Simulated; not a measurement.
The relaxed structure here is a generated cell of Si: the first start was made by placing the elements on the sites of a structure type, and the end was not matched to a known phase here, so it may be hypothetical. Known forms of Si include space group No. 227.

A relaxed structure of Si. Space group R-3m (No. 166). Method: r2SCAN (plane waves to 500 eV, PAW, scalar-relativistic).

```cif
data_Si12
_chemical_formula_sum 'Si12'
_space_group_name_H-M_alt 'P 1'
_space_group_IT_number 1
_cell_length_a 6.46252
_cell_length_b 6.46252
_cell_length_c 6.46252
_cell_angle_alpha 67.364
_cell_angle_beta 67.364
_cell_angle_gamma 67.364
loop_
_space_group_symop_operation_xyz
  'x, y, z'
loop_
_atom_site_label
_atom_site_type_symbol
_atom_site_fract_x
_atom_site_fract_y
_atom_site_fract_z
_atom_site_occupancy
Si1 Si 0.02289 0.66004 0.02289 1
Si2 Si 0.02289 0.02289 0.66004 1
Si3 Si 0.66004 0.02289 0.02289 1
Si4 Si 0.97711 0.33996 0.97711 1
Si5 Si 0.97711 0.97711 0.33996 1
Si6 Si 0.33996 0.97711 0.97711 1
Si7 Si 0.26190 0.60335 0.26190 1
Si8 Si 0.26190 0.26190 0.60335 1
Si9 Si 0.60335 0.26190 0.26190 1
Si10 Si 0.73810 0.39665 0.73810 1
Si11 Si 0.73810 0.73810 0.39665 1
Si12 Si 0.39665 0.73810 0.73810 1
```

| Property | Value |
|---|---|
| Volume per atom | 18.41 Å³ |
| Band gap | no gap (metallic) |
| Density of states at the Fermi level | about 0.24 states/eV/atom (0.05 eV Fermi–Dirac broadening, 7×7×7 k-mesh) |
| Shortest distances | Si–Si 2.34 Å |
| k-mesh | 7×7×7 |

Band energies at high-symmetry points (eV from the Fermi level; labels of this space group; no spin-orbit coupling), from −5 eV up to 1.8 eV:

| point | energies |
|---|---|
| Γ | -4.83 -4.26 -2.71 -2.33 -2.26 -2.26 -2.24 -2.24 -0.73 -0.73 -0.22 1.49 1.49 1.72 1.72 |
| T | -4.45 -2.73 -2.73 -2.49 -2.02 -1.58 -1.58 -1.21 -1.21 -0.68 -0.46 -0.15 -0.07 0.58 0.58 1.08 1.36 1.36 1.79 1.79 |
| H2 | -4.82 -4.14 -4.09 -3.56 -3.48 -3.18 -2.80 -2.23 -2.05 -1.45 -0.79 -0.68 0.16 0.80 1.39 1.53 1.62 |
| H0 | -4.82 -4.14 -4.09 -3.56 -3.48 -3.18 -2.80 -2.23 -2.05 -1.45 -0.79 -0.68 0.16 0.80 1.39 1.53 1.62 |
| L | -4.93 -4.33 -4.30 -3.19 -2.92 -2.53 -2.16 -1.62 -1.33 -0.88 -0.28 -0.03 0.18 0.34 1.56 1.66 |
| S0 | -4.76 -4.27 -3.92 -3.84 -3.12 -2.83 -2.57 -2.14 -1.62 -0.80 0.08 0.16 0.85 0.99 |
| S2 | -4.76 -4.27 -3.92 -3.84 -3.12 -2.83 -2.57 -2.14 -1.62 -0.80 0.08 0.16 0.85 0.99 |
| F | -4.83 -4.28 -3.95 -3.54 -3.48 -2.75 -2.41 -2.25 -0.77 -0.62 0.27 0.27 0.57 0.95 1.09 1.15 |

No spin polarisation in the result.

The run could not lose the symmetry of its start, so the end can be a saddle point.
